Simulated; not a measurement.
PtSb2:
```yaml
crystal:
  lattice:
    - [6.72010, 0.00000, 0.00000]
    - [0.00000, 6.72010, 0.00000]
    - [0.00000, 0.00000, 26.00000]
  atoms:
    - { symbol: Pt, position: [0.00000, 0.00000, 0.50000] }
    - { symbol: Pt, position: [0.50000, 0.50000, 0.50000] }
    - { symbol: Sb, position: [0.14328, 0.64328, 0.50000] }
    - { symbol: Sb, position: [0.85672, 0.35672, 0.50000] }
    - { symbol: Sb, position: [0.64328, 0.85672, 0.50000] }
    - { symbol: Sb, position: [0.35672, 0.14328, 0.50000] }
```
Free-standing layer in the xy plane with vacuum along z and no interaction between images.

Relaxed with PBE.

**Question.** Decompose the optical modes at Γ and say which are infrared and Raman allowed.

**Answer.** Point group 4/mmm: A1g + A1u + A2g + A2u + B1g + B1u + B2g + Eg + 3Eu. Infrared: A2u, Eu. Raman: A1g, B1g, B2g, Eg.

**Question.** Assign frequencies (DFPT, DFT-PBE with PAW potentials).

**Answer.** Eg 29, B1u 32, A1u 64, Eu 90, A2u 94, Eu 162, B1g 182, A1g 190, B2g 197, A2g 213, Eu 215 cm⁻¹.

Space group P4/mbm (planar pentagonal (Cairo)-type). The layer was typed in or built on a layer type; whether it exists free-standing was not checked. It is flat by the symmetry kept. The PBE relaxation kept the symmetry of its start; whether a distortion lowers the energy is not shown. The run is not spin-polarised. As this level gives no gap, phonon frequencies hold no LO–TO term and depend on the k-mesh and smearing (Fermi–Dirac, 0.1 eV here). Spin–orbit coupling is left out wherever it is not named.

Potentials: the later of the program's two PAW sets.
